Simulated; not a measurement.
The relaxed structure here is a generated cell of AlCu: the first start was made by placing the elements on the sites of a structure type, and the end was not matched to a known phase here, so it may be hypothetical.

One stationary structure of AlCu. Space group Pbcm (No. 57). The numbers are results of PBE (plane waves to 420 eV, PAW, scalar-relativistic), not measurements.

```xyz
8
Lattice="5.2012 0.0000 0.0000 0.0000 4.6516 0.0000 0.0000 0.0000 4.5090" Properties=species:S:1:pos:R:3 pbc="T T T"
Cu     1.8877     2.6331     3.3818
Cu     1.8877     4.3444     1.1273
Cu     3.3135     2.0186     1.1273
Cu     3.3135     0.3073     3.3818
Al     4.4266     2.6023     3.3818
Al     4.4266     4.3752     1.1273
Al     0.7746     2.0494     1.1273
Al     0.7746     0.2764     3.3818
```

For AlCu, the volume per atom is 13.64 Å³, the band gap is no gap (metallic) and the density of states at the Fermi level comes out as about 0.24 states/eV/atom (0.05 eV Fermi–Dirac broadening, 9×10×10 k-mesh). The shortest distances is Al–Cu 2.54 Å; Cu–Cu 2.73 Å; Al–Al 2.79 Å and the k-mesh is 9×10×10.

Band energies at high-symmetry points (eV from the Fermi level; labels of this space group; no spin-orbit coupling), from −5 eV up to 3.2 eV:

| point | energies |
|---|---|
| Γ | -4.76 -4.69 -4.60 -4.18 -4.12 -4.10 -3.95 -3.95 -3.80 -3.74 -3.57 -3.56 -3.55 -3.51 -3.50 -3.50 -3.41 -2.94 -2.94 -2.78 -2.28 -1.62 1.60 1.67 1.96 1.99 2.29 2.49 2.64 2.81 |
| X | -4.97 -4.40 -4.29 -4.27 -4.25 -3.95 -3.78 -3.77 -3.70 -3.67 -3.66 -3.57 -3.56 -3.44 -3.34 -2.94 -2.17 -2.09 -1.92 -1.72 -1.56 -1.37 -0.18 0.65 1.44 2.59 |
| S | -4.78 -4.78 -4.69 -4.69 -4.48 -4.48 -4.04 -4.04 -3.95 -3.95 -3.80 -3.80 -3.65 -3.65 -3.41 -3.41 -3.30 -3.30 -3.13 -3.13 -0.68 -0.68 -0.42 -0.42 0.68 0.68 1.34 1.34 |
| Y | -4.74 -4.74 -4.63 -4.63 -4.45 -4.45 -4.22 -4.22 -3.89 -3.89 -3.79 -3.79 -3.50 -3.50 -3.43 -3.43 -3.38 -3.38 -3.01 -3.01 -1.98 -1.98 -1.34 -1.34 -0.38 -0.38 |
| Z | -4.77 -4.77 -4.62 -4.62 -4.28 -4.28 -4.13 -4.13 -3.98 -3.98 -3.88 -3.88 -3.51 -3.51 -3.38 -3.38 -3.32 -3.32 -2.77 -2.77 -2.17 -2.17 -2.00 -2.00 -0.34 -0.34 |
| U | -4.81 -4.81 -4.60 -4.60 -4.28 -4.28 -4.24 -4.24 -4.14 -4.14 -3.69 -3.69 -3.60 -3.60 -3.53 -3.53 -3.39 -3.39 -2.99 -2.99 -0.86 -0.86 -0.48 -0.48 -0.46 -0.46 1.69 1.69 |
| R | -4.19 -4.19 -4.19 -4.19 -4.15 -4.15 -4.15 -4.15 -3.41 -3.41 -3.41 -3.41 -3.27 -3.27 -3.27 -3.27 -2.79 -2.79 -2.79 -2.79 |
| T | -4.96 -4.96 -4.96 -4.96 -4.17 -4.17 -4.17 -4.17 -3.66 -3.66 -3.66 -3.66 -3.46 -3.46 -3.46 -3.46 -3.08 -3.08 -3.08 -3.08 -2.33 -2.33 -2.33 -2.33 0.43 0.43 0.43 0.43 |

No spin polarisation in the result.

The run could not lose the symmetry of its start, so the end can be a saddle point.

It was reached from a disturbed copy of a P4/nmm (No. 129) cell (AFLOW prototype AB_tP4_129_c_c (B11, as in TiCu)), against which it lies -0.02 eV/atom.
